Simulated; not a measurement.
Q: Monolayer Ti2CH2O2 (M2XT2 MXene (fcc sites)-type, P-3m1 in the vacuum cell, 7 atoms) is relaxed with PBE (plane waves, PAW). What in-plane lattice and thickness result?

A: a = 3.069 Å; 6.78 Å between the outermost nuclei.

Electronic character: metallic. Work function: 1.89 eV. Highest zone-centre frequency: 3594 cm^-1. Dynamical stability at Γ: no clearly imaginary mode.

The layer was typed in or built on a layer type; whether it exists free-standing was not checked. Symmetry was held in the PBE relaxation. The run is not spin-polarised. Without spin polarisation and U, an open-shell compound can come out a false metal. As this level gives no gap, phonon frequencies hold no LO–TO term and depend on the k-mesh and smearing (Fermi–Dirac, 0.1 eV here).

Potentials: the later of the program's two PAW sets.
